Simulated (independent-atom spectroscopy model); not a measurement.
# ThH₂: electron backscattering and penetration

Material: ThH₂, density 9.192 g/cm³ (from a cell in the Crystallography Open Database). Monte Carlo simulation with 6000 electron tracks, free-atom Dirac elastic cross sections and the Joy-Luo stopping power; no straggling, secondaries or channelling.

Input settings:

```yaml
task: "sem"
elements: ["Th", "H"]
counts: [1, 2]
density: 9.192   # g/cm^3
beam_energy: [20, 25, 30]   # keV
tilt: 70   # deg
```

Beam tilt 70° from the normal.

| beam (keV) | backscatter coefficient | mean exit energy / beam energy | depth holding 99 % of tracks (nm) | median deposition depth (nm) | radius holding 90 % of exits (nm) |
| --- | --- | --- | --- | --- | --- |
| 20 | 0.70 | 0.86 | 1000 | 250 | 510 |
| 25 | 0.70 | 0.87 | 1400 | 360 | 710 |
| 30 | 0.71 | 0.87 | 1900 | 480 | 940 |

Run: 1.8 s of CPU time on 1 thread of Intel(R) Xeon(R) Processor @ 2.60GHz (shared host), peak memory 0.87 GiB.
